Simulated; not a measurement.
Ta2CH2O2:
```yaml
crystal:
  lattice:
    - [3.18307, 0.00000, 0.00000]
    - [-1.59154, 2.75662, 0.00000]
    - [0.00000, 0.00000, 40.00000]
  atoms:
    - { symbol: H, position: [0.33333, 0.66667, 0.41429] }
    - { symbol: O, position: [0.33333, 0.66667, 0.43851] }
    - { symbol: Ta, position: [0.66667, 0.33333, 0.47239] }
    - { symbol: C, position: [0.00000, 0.00000, 0.50000] }
    - { symbol: Ta, position: [0.33333, 0.66667, 0.52761] }
    - { symbol: O, position: [0.66667, 0.33333, 0.56149] }
    - { symbol: H, position: [0.66667, 0.33333, 0.58571] }
```
Free-standing layer in the xy plane with vacuum along z and no interaction between images.

Relaxed with r²SCAN+D4. Special points in fractions of this cell's reciprocal vectors: Γ (0.000, 0.000, 0.000); M (0.500, 0.000, 0.000); K (0.333, 0.333, 0.000).

List the band energies nearest the Fermi level at these points for r²SCAN+D4 with spin–orbit coupling (plane waves, PAW).

In eV from the Fermi level; about four levels below and three above (degenerate sets whole), none deeper than 8.9 eV; points with the same levels are listed once.

```csv
k,below,above
Γ,-0.29 -0.29 -0.24 -0.24,1.17 1.17 1.89 1.89
M,-4.80 -4.80 -4.21 -4.21,1.65 1.65 1.88 1.88
K,-0.58 -0.58 -0.37 -0.37,2.20 2.20 2.40 2.40
```

Space group P-3m1 (M2XT2 MXene (fcc sites)-type). The layer was typed in or built on a layer type; whether it exists free-standing was not checked. The cell was relaxed with r²SCAN+D4 under the symmetry of its start; whether a distortion lowers the energy is not shown. No spin polarisation was allowed.

Potentials: the later of the program's two PAW sets.
